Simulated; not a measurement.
# RaMn (CuAu-type structure)

The computed numbers are results of PBE with spin–orbit coupling (two-component spinors) in a plane-wave PAW code at 600 eV, Γ-centred 8×8×8 mesh, 0.05 eV Gaussian smearing; PAW files: the program's generated set soft_2.

```
Ra Mn
1.0
     4.17221    0.00000    0.00000
     0.00000    4.17221    0.00000
     0.00000    0.00000    4.19341
Ra Mn
1 1
Direct
  0.00000 0.00000 0.00000
  0.50000 0.50000 0.50000
```

The start was a prototype's sites filled with these elements, not a measured cell.

Starting moments: Mn 3.5 μB on each such atom, all parallel. Spin axis [100] (Cartesian).

The run ends ferromagnetic, with site spin moments Mn 3.75 μB.

The pressure at this geometry is -0.1 GPa.

Task: Which orbitals carry the states at the Fermi level, and how many states are there?

Result: Within 0.1 eV of it: Mn 3d 63 %, Ra 7s 29 % (shares among the projected shells, which hold 62 % of the states there; no valence p shell of Mn is among them; no valence p shell of Ra is among them). The density of states at the Fermi level is about 2.6 states/eV per cell, averaged over 0.3 eV.

Density of states (tetrahedra, averaged over 0.4 eV; states/eV per cell of 2 atoms; energy in eV from the Fermi level; projections on Löwdin-orthogonalised atomic orbitals, summed over sites):

```tsv
E	total	Mn 3d	Mn 4s	Ra 7s	Ra 6p
-4.45	0.0	0.0	0.0	0.0	0.0
-4.05	0.1	0.0	0.0	0.1	0.0
-3.65	0.2	0.0	0.1	0.1	0.0
-3.25	0.7	0.3	0.2	0.2	0.0
-2.85	9.8	9.0	0.3	0.2	0.0
-2.45	3.2	2.6	0.3	0.2	0.0
-2.05	1.9	0.3	1.0	0.3	0.1
-1.65	1.5	0.2	1.0	0.2	0.0
-1.25	0.3	0.0	0.1	0.0	0.0
-0.85	0.8	0.2	0.1	0.3	0.0
-0.45	2.5	0.9	0.2	0.5	0.0
-0.05	2.4	0.9	0.1	0.5	0.0
0.35	2.4	1.1	0.1	0.3	0.0
0.75	5.7	4.3	0.1	0.2	0.0
```

Site moments are of spin, integrated over Gaussian weights of 0.5 Å, which gives about a tenth less on f atoms than spheres do. The moments were started parallel, and the real magnetic order may be another.

Of two timed runs behind this (inputs of 2 atoms), the shorter needed 75 s of wall time and the longer 3.4 min, on 2 threads (processor not recorded). Of these: PBE single point with spin-orbit coupling, 3.4 min. The program was a development build.
